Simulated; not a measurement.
A generated cell, not matched to a known phase here, of Ba₃Ca: C2/m (No. 12), mS8; a = 14.9343 Å, b = 4.7287 Å, c = 6.7121 Å, α = 90.00°, β = 116.65°, γ = 90.00°; Ba 2a (0.000, 0.000, 0.000); Ca 2d (0.000, 0.500, 0.500); Ba 4i (0.256, 0.500, 0.256). These are PBEsol (plane waves to 420 eV, PAW, scalar-relativistic) values and carry that method's errors. Element references, the lowest calculated here: Ca (Fm-3m), Ba (Im-3m).

Total energies (eV/atom, σ → 0; comparable only within this code, potentials and settings):

```tsv
phase	E (eV/atom)
Ba3Ca (C2/m)	-4845.371
Ca (Fm-3m)	-1793.732
Ba (Im-3m)	-5862.610
```

Task: What is the formation energy of this C2/m form of Ba3Ca from the elements?

Result: E_f = -4845.371 − [3 × (-5862.610) + 1 × (-1793.732)] / 4 = 0.02 eV/atom.

Only the elements were calculated as competing phases, so this is also the cell's height above the hull: Ba3Ca → 3 Ba + Ca (Ca Fm-3m, Ba Im-3m) releases that much. A lower structure of this composition may exist.

Hull of the energies calculated here, no anion corrections, zero temperature, no zero-point energy; an uncalculated phase could lie lower. Values are rounded to 0.01 eV/atom. Not shown to be the ambient phase of their composition (a lower form may be missing, and a cell relaxed within its start's symmetry can be a saddle point): Ba3Ca (C2/m). The compounds carry no spin polarisation.
